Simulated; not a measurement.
TaGa$_{3}$:
```xyz
4
Lattice="3.9766 0.0000 0.0000 0.0000 3.9766 0.0000 0.0000 0.0000 3.9766" Properties=species:S:1:pos:R:3 pbc="T T T"
Ga     0.0000     1.9883     1.9883
Ga     1.9883     1.9883     0.0000
Ga     1.9883     0.0000     1.9883
Ta     0.0000     0.0000     0.0000
```

Relaxed with PBEsol. Special points in fractions of this cell's reciprocal vectors: Γ (0.000, 0.000, 0.000); X (0.000, 0.500, 0.000); M (0.500, 0.500, 0.000); R (0.500, 0.500, 0.500).

Problem. List the band energies nearest the Fermi level at these points for the unnamed program at the PBEsol with spin–orbit coupling level (PAW).

Solution. In eV from the Fermi level; about four levels below and three above (degenerate sets whole), none deeper than 8.9 eV; points with the same levels are listed once.

```csv
k,below,above
Γ,-0.03 -0.03 -0.03 -0.03,0.32 0.32 1.69 1.69
X,-3.19 -3.19 -1.42 -1.42,0.21 0.21 0.25 0.25
M,-2.35 -2.35 -2.22 -2.22,0.42 0.42 0.57 0.57
R,-3.75 -3.75 -3.75 -3.75 -0.02 -0.02,1.16 1.16 1.16 1.16
```

Space group Pm-3m (Cu3Au type). The cell is a constructed one: a structure type filled with these elements; neither database checked (COD, Materials Project) lists it. COD files the formula under space group No. 139, so this cell is another polymorph or a model. Its standing as an ambient phase is unchecked. The cell was relaxed with PBEsol under the symmetry of its start. At this level the phase is mechanically unstable. The run is not spin-polarised.

Potentials: the earlier of the program's two PAW sets. The files were generated under PBE; for other functionals the program regenerates the frozen cores, and for LDA and PBEsol the local potential too.
